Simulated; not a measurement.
Cu3Sb (P6/mmm) was relaxed and computed twice (plane waves, PAW), once with PBEsol and once with r²SCAN.

```
                                                                            run 1                                                        run 2
--------------------  -----------------------------------------------------------  -----------------------------------------------------------
cell                  a = b = 4.4469 Å, c = 4.8565 Å, α = β = 90.00°, γ = 120.00°  a = b = 4.4793 Å, c = 4.8893 Å, α = β = 90.00°, γ = 120.00°
ΔH_f (eV/atom)                                                               0.52                                                         0.45
B₀ by P(V) fit (GPa)                                                         69.2                                                         66.3
```

**Question.** Which run used which functional?

**Answer.** Run 1 is PBEsol, run 2 is r²SCAN.

Typed or built starts, not in the databases checked: Cu3Sb, P6/mmm (Sb on 1a, Cu on 1b, Cu on 2c). Unstable at this level: Cu3Sb, P6/mmm (Sb on 1a, Cu on 1b, Cu on 2c) with PBEsol. All cells were relaxed under the symmetry of their starts (and spin orders); stability against distortions was not tested throughout. Rows with no word on spin ran without spin polarisation. Spin–orbit coupling is left out wherever it is not named.

Potentials: the earlier of the program's two PAW sets. The files were generated under PBE; for other functionals the program regenerates the frozen cores, and for LDA and PBEsol the local potential too.

The program is a plane-wave DFT code.

Formation energies count from the lowest solids of the elements computed at the same level, not from gases.
